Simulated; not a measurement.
Consider the following.

SrCl$_{2}$:
```cif
data_Cl8Sr4
_chemical_formula_sum 'Sr4 Cl8'
_space_group_name_H-M_alt 'Fm-3m'
_space_group_IT_number 225
_space_group_name_Hall '-F 4 2 3'
_cell_length_a 7.00799
_cell_length_b 7.00799
_cell_length_c 7.00799
_cell_angle_alpha 90.000
_cell_angle_beta 90.000
_cell_angle_gamma 90.000
loop_
_atom_site_label
_atom_site_type_symbol
_atom_site_symmetry_multiplicity
_atom_site_Wyckoff_symbol
_atom_site_fract_x
_atom_site_fract_y
_atom_site_fract_z
_atom_site_occupancy
Sr1 Sr 4 a 0.00000 0.00000 0.00000 1
Cl1 Cl 8 c 0.25000 0.25000 0.25000 1
```
(The calculation used a cell of 3 atoms; values per cell refer to that cell.)

This is the HSE06-relaxed structure.

### Question
All from the unnamed program at the HSE06 level (PAW), unless another level is named. Give the gap with spin–orbit coupling.

### Answer
6.57 eV (at the special points and the edges found without it).

### Question
What about the smallest direct gap on the standard path?

### Answer
6.83 eV.

### Question
Give the conduction-band minimum.

### Answer
at Γ.

### Question
Give the valence-band maximum.

### Answer
at X.

The HSE06 relaxation kept the symmetry of its start. The hybrid was solved on a coarse mesh, the path and, where they were found, the r²SCAN edge points; its band edges are the extreme levels among these. Spin–orbit coupling is left out wherever it is not named.

Potentials: the later of the program's two PAW sets.
